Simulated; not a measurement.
# AcC in the antiNiAs structure

The computed numbers are results of PBEsol, scalar-relativistic (no spin polarisation) in a plane-wave PAW code at 600 eV, Γ-centred 10×10×6 mesh, 0.05 eV Gaussian smearing. The datasets are the program's generated set soft_2.

```yaml
crystal:
  lattice:
    - [3.90425, 0.00000, 0.00000]
    - [-1.95213, 3.38118, 0.00000]
    - [0.00000, 0.00000, 6.39318]
  atoms:
    - { symbol: Ac, position: [0.33333, 0.66667, 0.25000] }
    - { symbol: Ac, position: [0.66667, 0.33333, 0.75000] }
    - { symbol: C, position: [0.00000, 0.00000, 0.00000] }
    - { symbol: C, position: [0.00000, 0.00000, 0.50000] }
```

The structure was built from a prototype; whether the compound forms in it isn't claimed.

Problem. Which orbitals carry the states at the Fermi level, and how many states are there?

Solution. Within 0.1 eV of it: C 2p 63 %, Ac 6d 18 %, Ac 5f 11 % (shares among the projected shells). The density of states at the Fermi level is about 3 states/eV per cell, averaged over 0.3 eV.

Density of states (tetrahedra, averaged over 0.5 eV; states/eV per cell of 4 atoms; energy in eV from the Fermi level; projections on Löwdin-orthogonalised atomic orbitals, summed over sites):

```tsv
E	total	C 2p	Ac 6d	Ac 5f	Ac 6p	Ac 7s
-6.60	0.16	0.00	0.01	0.01	0.03	0.00
-6.10	0.00	0.00	0.00	0.00	0.00	0.00
-5.60	0.00	0.00	0.00	0.00	0.00	0.00
-5.10	0.00	0.00	0.00	0.00	0.00	0.00
-4.60	0.00	0.00	0.00	0.00	0.00	0.00
-4.10	0.00	0.00	0.00	0.00	0.00	0.00
-3.60	0.02	0.01	0.01	0.00	0.00	0.00
-3.10	0.49	0.21	0.17	0.02	0.01	0.05
-2.60	2.01	0.92	0.66	0.10	0.04	0.18
-2.10	2.06	0.99	0.61	0.14	0.06	0.17
-1.60	3.44	1.79	1.08	0.19	0.12	0.17
-1.10	5.25	2.90	1.73	0.27	0.24	0.07
-0.60	4.86	2.87	1.26	0.32	0.28	0.08
-0.10	2.91	1.81	0.57	0.29	0.15	0.04
0.40	2.68	1.59	0.58	0.25	0.17	0.02
0.90	1.65	0.55	0.79	0.19	0.08	0.01
1.40	1.67	0.25	1.05	0.26	0.06	0.02
1.90	1.33	0.18	0.73	0.30	0.04	0.04
2.40	1.55	0.20	0.70	0.46	0.04	0.09
2.90	1.56	0.20	0.70	0.49	0.03	0.07
3.40	1.86	0.23	0.92	0.53	0.02	0.08
3.90	3.65	0.45	1.60	1.33	0.03	0.10
```

For elements this heavy, spin–orbit coupling would shift levels and gaps; it isn't included here.

Cost: a run of the PBEsol single point behind this (4 atoms in its input) took 16 s of wall time on 4 threads of Intel Xeon Platinum 8488C (Sapphire Rapids). The command was `dft run input.yaml --threads 4 --pin off --max-ram 4096MiB --backend cpu --events-out ev --progress --plain --runs-dir out`. The host was shared, and the program was a development build.
